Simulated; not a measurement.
An input:

Input:
```yaml
crystal:
  lattice:
    - [0.0, 1.805, 1.805]
    - [1.805, 0.0, 1.805]
    - [1.805, 1.805, 0.0]
  atoms:
    - { symbol: Cu, position: [0.0, 0.0, 0.0] }
kpoints:
  mp_grid: { grid: [16, 16, 16] }
basis: { xc_grid: 2 }
hamiltonian:
  xc: pbe
  dispersion: d3bj
  pseudopotentials: { kind: paw }
scf:
  occupations: { method: gaussian, width: 0.1 }
relax:
  f_tol: 0.02
  max_steps: 150
  cell: {}
output: { eigenvalues: true }
```

How many symmetry operations and irreducible k-points will the run report?

48 operations, 145 of 4096 k-points.

With a cutoff of 420 eV, how many plane waves at Γ in the starting cell?

259.

It took roughly 15 core-seconds on shared server cores.

Space group Fm-3m (fcc (Cu type)). The PBE+D3(BJ) relaxation kept the symmetry of its start. No spin polarisation was allowed. The pairwise dispersion correction was not fitted to metals.

Potentials: the later of the program's two PAW sets.

The program is a plane-wave DFT code.
